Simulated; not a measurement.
Input:

Input:
```yaml
crystal:
  lattice:
    - [4.5714212145, 0.0, 0.0]
    - [-2.2857106072, 3.9589669031, 0.0]
    - [0.0, 0.0, 4.2413564654]
  atoms:
    - { symbol: Fe, position: [0.0, 0.6804254558, 0.5] }
    - { symbol: Fe, position: [0.3195745442, 0.0, 0.0] }
    - { symbol: Fe, position: [0.3195745442, 0.3195745442, 0.5] }
    - { symbol: Fe, position: [0.0, 0.3195745442, 0.0] }
    - { symbol: Fe, position: [0.6804254558, 0.0, 0.5] }
    - { symbol: Fe, position: [0.6804254558, 0.6804254558, 0.0] }
    - { symbol: C, position: [0.6666666667, 0.3333333333, 0.75] }
    - { symbol: C, position: [0.3333333333, 0.6666666667, 0.25] }
kpoints:
  mp_grid: { grid: [10, 10, 10] }
  band_path:
    path:
      - [[0.0, 0.0, 0.0], [0.5, 0.0, 0.0], [0.3333333333, 0.3333333333, 0.0], [0.0, 0.0, 0.0], [0.0, 0.0, 0.5], [0.5, 0.0, 0.5], [0.3333333333, 0.3333333333, 0.5], [0.0, 0.0, 0.5]]  # Γ-M-K-Γ-A-L-H-A
      - [[0.5, 0.0, 0.5], [0.5, 0.0, 0.0]]  # L-M
      - [[0.3333333333, 0.3333333333, 0.5], [0.3333333333, 0.3333333333, 0.0]]  # H-K
    npoints: 12
basis: { xc_grid: 2 }
hamiltonian:
  xc: pbesol
  pseudopotentials: { kind: paw }
magnetization: { spin_polarized: true }
scf:
  n_extra_bands: 22
  convergence: { dr2_threshold: 0.0000000001 }
  occupations: { method: gaussian, width: 0.05 }
checkpoint: { write: metal.run }
output:
  forces: true
  stress: true
  eigenvalues: true
  cutoff_correction: 700 eV
  dos:
    e_range: [-15.0, 12.0]
    de: 0.05
    nscf_kmesh: { grid: [16, 16, 15] }
    projected: { site_lists: { cell: [C, Fe] } }
```

Output (shortened):

```
Pseudopotential: Fe, paw, valence charge 16
Pseudopotential: C, paw, valence charge 4
Functional definition: PBEsol
Crystal: 8 atoms, lattice volume = 76.761 Å³
Basis set: ecut = 420 eV, 1497 PW (Γ), exchange–correlation on 64×64×60 points (8 copies of the dense FFT grid, shifted against one another)
Bands: 74, of which v1, the nominal top of the filled ones, is band 52 counted from 1 (51 counted from 0)
Symmetry: 12 space group operations
Space group: P6322 (ITA 182), of the structure as read, at distance tolerance 4.2e-5 Å
k-points: 84 of 1000 (time reversal used)
SCF iter   1: F=—  HF=-27172.305014 eV  |F-HF|=—  |Δ(HF+E_count)|=         —  Δρ=6.57e-2 (↑4.01e-2 ↓6.57e-2)  dr2=5.40e0  dr2_m=2.67e-1  M=10.172 μB ∫|m|=10.685 μB  β_m=0.30  ethr=3.10e-3  ⟨swp⟩=5.2  Hψ=40072  notcnv=0  defer=317
Mixer restart at iter 1: flushing history
preconditioner: auto → Kerker (q_TF=auto, 2.870 Å⁻¹)
spin=Collinear: Kerker preconditioning applied to the charge; magnetization (m = ρ↑ − ρ↓) channel mixes plain (no charge-response kernel on spin).
SCF iter   2: F=—  HF=-27176.557993 eV  |F-HF|=—  |Δ(HF+E_count)|=    4.25e0  Δρ=4.16e-2 (↑1.98e-2 ↓4.16e-2)  dr2=9.13e-1  dr2_m=4.92e-1  M=10.708 μB ∫|m|=11.333 μB  β_m=0.42  ethr=3.10e-3  ⟨swp⟩=2.2  Hψ=17658  notcnv=0  defer=1888
SCF iter   3: F=—  HF=-27183.633483 eV  |F-HF|=—  |Δ(HF+E_count)|=    7.08e0  Δρ=2.06e-2 (↑2.06e-2 ↓1.88e-2)  dr2=3.23e-1  dr2_m=2.17e-1  M=10.918 μB ∫|m|=11.659 μB  β_m=0.67  ethr=8.78e-4  ⟨swp⟩=2.0  Hψ=14154  notcnv=0  defer=1888
SCF iter   4: F=—  HF=-27186.490399 eV  |F-HF|=—  |Δ(HF+E_count)|=    2.86e0  Δρ=1.07e-2 (↑1.07e-2 ↓6.28e-3)  dr2=2.16e-1  dr2_m=9.21e-3  M=10.853 μB ∫|m|=11.689 μB  β_m=0.83  ethr=3.10e-4  ⟨swp⟩=2.9  Hψ=21322  notcnv=0  defer=1876
SCF iter   5: F=—  HF=-27186.541389 eV  |F-HF|=—  |Δ(HF+E_count)|=   5.10e-2  Δρ=1.81e-3 (↑1.81e-3 ↓1.73e-3)  dr2=1.01e-2  dr2_m=1.06e-4  M=10.674 μB ∫|m|=11.529 μB  β_m=0.92  ethr=2.07e-4  ⟨swp⟩=2.1  Hψ=19017  notcnv=0  defer=1886
SCF iter   6: F=—  HF=-27186.545932 eV  |F-HF|=—  |Δ(HF+E_count)|=   4.54e-3  Δρ=7.09e-4 (↑4.71e-4 ↓7.09e-4)  dr2=1.09e-3  dr2_m=4.41e-5  M=10.636 μB ∫|m|=11.503 μB  β_m=0.96  ethr=9.75e-6  ⟨swp⟩=2.1  Hψ=15989  notcnv=0  defer=1886
SCF iter   7: F=—  HF=-27186.545898 eV  |F-HF|=—  |Δ(HF+E_count)|=   3.41e-5  Δρ=2.15e-4 (↑2.15e-4 ↓2.15e-4)  dr2=1.48e-4  dr2_m=2.73e-6  M=10.632 μB ∫|m|=11.498 μB  β_m=0.98  ethr=1.05e-6  ⟨swp⟩=2.0  Hψ=16213  notcnv=0  defer=1886
SCF iter   8: F=—  HF=-27186.545911 eV  |F-HF|=—  |Δ(HF+E_count)|=   1.29e-5  Δρ=1.39e-4 (↑1.31e-4 ↓1.39e-4)  dr2=3.97e-5  dr2_m=2.55e-7  M=10.627 μB ∫|m|=11.493 μB  β_m=0.99  ethr=1.42e-7  ⟨swp⟩=2.0  Hψ=17107  notcnv=0  defer=1886
SCF iter  14: F=-27186.545911 eV  HF=-27186.545911 eV  |F-HF|=0.00e0  |Δ(HF+E_count)|=  1.82e-11  Δρ=3.36e-8 (↑3.24e-8 ↓3.36e-8)  dr2=3.18e-12  dr2_m=1.59e-14  M=10.629 μB ∫|m|=11.495 μB  ethr=1.00e-12  ⟨swp⟩=8.5  Hψ=56453  notcnv=0
SCF 1 converged in 14 iterations: F = -27186.545911 eV  dr2 = 3.18e-12
NSCF: frozen V_eff on 111 k-points
NSCF: frozen V_eff on 240 k-points
SCF converged after 14 iterations
Magnetization: 10.6288 μB (57.3144 up, 46.6856 down)
Absolute magnetization: 11.4954 μB (∫|ρ↑−ρ↓|, with the PAW one-centre terms)
Spin contamination: 0.1412 ħ² per cell (⟨S²⟩ above its minimum at these occupations)
Per-site moments (μB) at R_I (Å): [(1.6926266271745556, 0.7767832091046011), (1.692626627174555, 0.7767832091046011), (1.692626627174555, 0.7767832091046012), (1.6926266271745556, 0.7767832091046009), (1.6926266271745556, 0.7767832091046012), …
Free energy (F): -27186.545911 eV
Harris-Foulkes:  -27186.545911 eV  (|F-HF|=0.00e0)
Internal energy: -27186.538520 eV  (E = F + TS)
E sigma→0 (E₀):  -27186.542215 eV
Entropy (-TS):   -0.007391 eV (-0.924 meV/atom)
Estimated correction to a cutoff of 700 eV: -0.024243 eV
Fermi energy:    18.621679 eV
--- Per-component energies (eV) ---
  E_band       = -1218.340764
  E_kinetic    = 2300.229925
  E_local      = -12799.439381  (includes V_loc(G=0)·N_el)
  E_nonlocal   = 1361.604717
  E_hartree    = 5369.914707
  E_xc         = -805.019458
  E_vxc        = -1036.476531  (∫ρ·V_xc dr)
  E_paw        = -8191.978538  (= ΣΔE_a)
  E_vpaw       = -1784.094051  (= ΣTr[D̂ρ^β])
  E_aug_tail   = 0.004987  (compensation charges beyond the density's cutoff)
  E_ewald      = -14422.972890
  E_core_change = 1.117411  (= ΣΔE_core)
  E_smearing   = -0.007391  (= −TS)
  E_closure    =  0.000000  (closes the sum)
  Σ components = -27186.545911   (vs F -27186.545911, Δ=0.00e0)
  [band-id]    e_kinetic+e_local+e_nonlocal+2·e_hartree+e_vxc+e_vpaw+e_augmentation_tail = -1218.340920   (vs E_band -1218.340764, Δ=-1.56e-4)
--- Forces (eV/Å), atoms counted from 1 ---
  atom   1  Fe    -0.00061101     0.00105830     0.00000000
  atom   2  Fe    -0.00122202     0.00000000     0.00000000
  atom   3  Fe    -0.00061101    -0.00105830     0.00000000
  atom   4  Fe     0.00061101    -0.00105830     0.00000000
  atom   5  Fe     0.00122202     0.00000000     0.00000000
  atom   6  Fe     0.00061101     0.00105830     0.00000000
  atom   7  C      0.00000000     0.00000000     0.00000000
  atom   8  C      0.00000000     0.00000000     0.00000000
  max |Σ_I F_I| component: 2.03e-17 eV/Å
--- Stress (GPa, compression-positive) ---
        0.015777       0.000000       0.000000
        0.000000       0.015777       0.000000
        0.000000       0.000000       0.000150
  P = ⅓ Tr σ = 0.0106 GPa (0.106 kbar)
--- Band table (eV; the first three rows and the last of 168) ---
  k-point 0 ↑: bands = ["-69.2983", "-69.2470", "-69.2416", "-69.2416", "-69.2340", "-69.2340", "-35.7307", "-35.6006", "-35.6006", "-35.5748", "-35.5748", "-35.5431", "-35.5224", "-35.4586", "-35.4516", "-35.4067", "-35.4067", "-35.3867", "-35.3867", …
  k-point 1 ↑: bands = ["-69.2971", "-69.2482", "-69.2416", "-69.2412", "-69.2344", "-69.2339", "-35.7247", "-35.6273", "-35.6025", "-35.5729", "-35.5490", "-35.5410", "-35.5264", "-35.4571", "-35.4514", "-35.4293", "-35.4086", "-35.3856", "-35.3673", …
  k-point 2 ↑: bands = ["-69.2934", "-69.2519", "-69.2413", "-69.2404", "-69.2351", "-69.2343", "-35.7074", "-35.6503", "-35.6292", "-35.5473", "-35.5393", "-35.5340", "-35.5280", "-35.4619", "-35.4494", "-35.4414", "-35.4299", "-35.3692", "-35.3532", …
  k-point 83 ↓: bands = ["-67.1261", "-67.1261", "-67.1165", "-67.1165", "-67.1142", "-67.1142", "-33.7787", "-33.7787", "-33.6395", "-33.6395", "-33.6093", "-33.6093", "-33.3790", "-33.3790", "-33.2975", "-33.2975", "-33.2395", "-33.2395", "-33.1899", …
```

Cost: roughly 6 core-minutes on shared cores.

Space group P6_322. The workflow started from a Materials Project entry (that database holds measured and hypothetical structures alike); the Crystallography Open Database copy checked does not list it. COD files the formula under space group No. 62, so this cell is another polymorph or a model. Whether it is the stable phase at ambient conditions was not checked. The cell was relaxed with PBEsol under the symmetry of its start; its stability against distortions is not shown here. Magnetic state: ferromagnetic, chosen from 5 collinear starts compared on coarse meshes (ties went to the first, and starts can fall back to one state), not a proven ground state. The run started spin-polarised, from site moments left out of the input above, and ended ferromagnetic.

Potentials: the later of the program's two PAW sets.

The program is a plane-wave DFT code.
